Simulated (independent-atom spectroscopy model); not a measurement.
# Electron-excited X-ray lines of CsPrCdTe₃

Material: CsPrCdTe₃, density 5.515 g/cm³ (from a cell in the Crystallography Open Database). Calculated thin-foil intensities (RBEB ionisation, xraylib yields and rates) for an ideal detector. Only a fixed set of main lines is modelled (Kα, Kβ; from Sc Lℓ, Lη, Lα, Lβ1-4,6,15, Lγ1-3; from Gd Mα and Mβ, which are rough), and Siegbahn partners within 80 eV are merged at their weighted mean. Lines under 0.5 % are left out.

Input settings:

```yaml
task: "edx"
elements: ["Cs", "Pr", "Cd", "Te"]
counts: [1, 1, 1, 3]
density: 5.515   # g/cm^3
beam_energy: 80.0   # keV
range_end: 20   # keV
```

Conditions: 80 keV beam, spectrum up to 20 keV.

Peaks as energy (keV) (assignment, relative intensity): 2.767 (Cd Lℓ, 1.4), 3.133 (Cd Lα1,2, 37.9), 3.317 (Cd Lβ1, 14.6), 3.335 (Te Lℓ, 3.8), 3.389 (Cd Lβ3,4, 3.7), 3.528 (Cd Lβ2,15, 3.8), 3.606 (Te Lη, 1.3), 3.718 (Cd Lγ1, 1.5), 3.768 (Te Lα1,2, 100.0), 3.795 (Cs Lℓ, 1.3), 3.951 (Cd Lγ2,3, 0.68), 4.029 (Te Lβ1, 44.8), 4.101 (Te Lβ3,4, 18.3), 4.173 (Te Lβ6, 0.79), 4.285 (Cs Lα1,2, 33.0), 4.302 (Te Lβ2,15, 13.3), 4.453 (Pr Lℓ, 1.3), 4.572 (Te Lγ1, 6.1), 4.620 (Cs Lβ1, 14.6), 4.690 (Cs Lβ3,4, 5.8), 4.829 (Te Lγ2,3, 3.8), 4.935 (Cs Lβ2,15, 5.0), 5.031 (Pr Lα1,2, 33.0), 5.281 (Cs Lγ1, 2.3), 5.489 (Pr Lβ1, 14.4), 5.497 (Pr Lβ4, 2.2), 5.549 (Cs Lγ2,3, 1.3), 5.593 (Pr Lβ3, 3.3), 5.851 (Pr Lβ2,15, 5.4), 6.327 (Pr Lγ1, 2.4), 6.610 (Pr Lγ2,3, 1.3).
